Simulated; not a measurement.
WC:
```yaml
crystal:
  lattice:
    - [0.00000, 2.17280, 2.17280]
    - [2.17280, 0.00000, 2.17280]
    - [2.17280, 2.17280, 0.00000]
  atoms:
    - { symbol: W, position: [0.00000, 0.00000, 0.00000] }
    - { symbol: C, position: [0.50000, 0.50000, 0.50000] }
```

Relaxed with PBEsol. Special points in fractions of this cell's reciprocal vectors: Γ (0.000, 0.000, 0.000); X (0.500, 0.000, 0.500); U (0.625, 0.250, 0.625); K (0.375, 0.375, 0.750); L (0.500, 0.500, 0.500); W (0.500, 0.250, 0.750).

List the band energies nearest the Fermi level at these points for the unnamed program at the PBEsol with spin–orbit coupling level (PAW).

In eV from the Fermi level; about four levels below and three above (degenerate sets whole), none deeper than 8.9 eV; … stands for higher levels left out; points with the same levels are listed once.

```json
[
 {"k": "Γ", "below": "-0.89 -0.89 -0.89 -0.89", "above": "…"},
 {"k": "X", "below": "-2.69 -2.69 -2.23 -2.23", "above": "0.91 0.91 2.17 2.17"},
 {"k": "U", "below": "-4.91 -4.91 -1.70 -1.70", "above": "1.50 1.50 2.68 2.68"},
 {"k": "L", "below": "-6.84 -6.84 -6.67 -6.67", "above": "1.08 1.08 1.14 1.14"},
 {"k": "W", "below": "-6.46 -6.46 -5.90 -5.90", "above": "0.52 0.52 0.53 0.53"}
]
```

Space group Fm-3m (rock salt). The workflow started from a Materials Project entry (that database holds measured and hypothetical structures alike); the Crystallography Open Database copy checked does not list it. It is not the phase usual at ambient conditions (space group No. 187). The cell was relaxed with PBEsol under the symmetry of its start; its stability against distortions is not shown here. The run is not spin-polarised. Its formation energy is positive at this level, so the cell may be metastable or incomplete.

Potentials: the earlier of the program's two PAW sets. The files were generated under PBE; for other functionals the program regenerates the frozen cores, and for LDA and PBEsol the local potential too.
